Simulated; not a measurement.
AgI:
```cif
data_Ag4I4
_chemical_formula_sum 'Ag4 I4'
_space_group_name_H-M_alt 'P 1'
_space_group_IT_number 1
_cell_length_a 4.47316
_cell_length_b 4.47316
_cell_length_c 14.96611
_cell_angle_alpha 90.000
_cell_angle_beta 90.000
_cell_angle_gamma 120.000
loop_
_space_group_symop_operation_xyz
  'x, y, z'
loop_
_atom_site_label
_atom_site_type_symbol
_atom_site_fract_x
_atom_site_fract_y
_atom_site_fract_z
_atom_site_occupancy
Ag1 Ag 0.00000 0.00000 0.32290 1
Ag2 Ag 0.00000 0.00000 0.82290 1
Ag3 Ag 0.66667 0.33333 0.42718 1
Ag4 Ag 0.33333 0.66667 0.92718 1
I1 I 0.00000 0.00000 0.01449 1
I2 I 0.00000 0.00000 0.51449 1
I3 I 0.66667 0.33333 0.23544 1
I4 I 0.33333 0.66667 0.73544 1
```

Relaxed with r²SCAN+D4.

Decompose the optical modes at the zone centre into irreducible representations, and say which are infrared and Raman allowed.

Point group 6mm: Γ_opt = 3A1 + 4B1 + 3E1 + 4E2. Infrared: A1, E1. Raman: A1, E1, E2.

Assign frequencies (DFPT, the unnamed program at the r²SCAN+D4 level (PAW); without the LO–TO term).

E2 14, B1 29, E2 29, E1 32, E1 73, E2 74, B1 78, A1 79, E2 96, E1 97, B1 115, A1 119, A1 121, B1 132 cm⁻¹.

Subscripts of B labels follow the axes of the standard setting.

Space group P6_3mc. The workflow started from a Materials Project entry (that database holds measured and hypothetical structures alike). Its sites differ from those of the usual phase in this space group: another stacking or structure type. The r²SCAN+D4 relaxation kept the symmetry of its start; its stability against distortions is not shown here. No spin polarisation was allowed. Scalar-relativistic: spin–orbit coupling is off unless named, which matters more the heavier the elements.

Potentials: the earlier of the program's two PAW sets.
